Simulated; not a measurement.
An input:

Input:
```yaml
crystal:
  lattice:
    - [2.9797483129, 0.0, 0.0]
    - [0.0, 2.9797483129, 0.0]
    - [0.0, 0.0, 2.9797483129]
  atoms:
    - { symbol: Cu, position: [0.0, 0.0, 0.0] }
    - { symbol: Pd, position: [0.5, 0.5, 0.5] }
kpoints:
  mp_grid: { grid: [14, 14, 14] }
  band_path:
    path:
      - [[0.0, 0.0, 0.0], [0.0, 0.5, 0.0], [0.5, 0.5, 0.0], [0.0, 0.0, 0.0], [0.5, 0.5, 0.5], [0.0, 0.5, 0.0]]  # Γ-X-M-Γ-R-X
      - [[0.5, 0.5, 0.5], [0.5, 0.5, 0.0]]  # R-M
    npoints: 18
hamiltonian:
  xc: r2scan
  pseudopotentials: { kind: paw }
scf:
  n_extra_bands: 8
  convergence: { dr2_threshold: 0.0000000001 }
  occupations: { method: gaussian, width: 0.1 }
checkpoint: { write: metal.run }
output:
  forces: true
  stress: true
  eigenvalues: true
  cutoff_correction: 700 eV
  dos:
    e_range: [-15.0, 12.0]
    de: 0.05
    nscf_kmesh: { grid: [21, 21, 21] }
    projected: { site_lists: { cell: [Cu, Pd] } }
```

**Question.** How many symmetry operations and irreducible k-points will the run report?

**Answer.** 48 operations, 120 of 2744 k-points.

**Question.** With a cutoff of 500 eV, how many plane waves at Γ?

**Answer.** 691.

It took roughly 30 core-seconds on shared server cores.

Space group Pm-3m (CsCl type). The workflow started from a Materials Project entry (that database holds measured and hypothetical structures alike); the Crystallography Open Database files this formula in space group No. 221, but the cells were not matched. Its standing as an ambient phase is unchecked. Symmetry was held in the r²SCAN relaxation; whether a distortion lowers the energy is not shown. No spin polarisation was allowed.

Potentials: the later of the program's two PAW sets.

The program is a plane-wave DFT code.
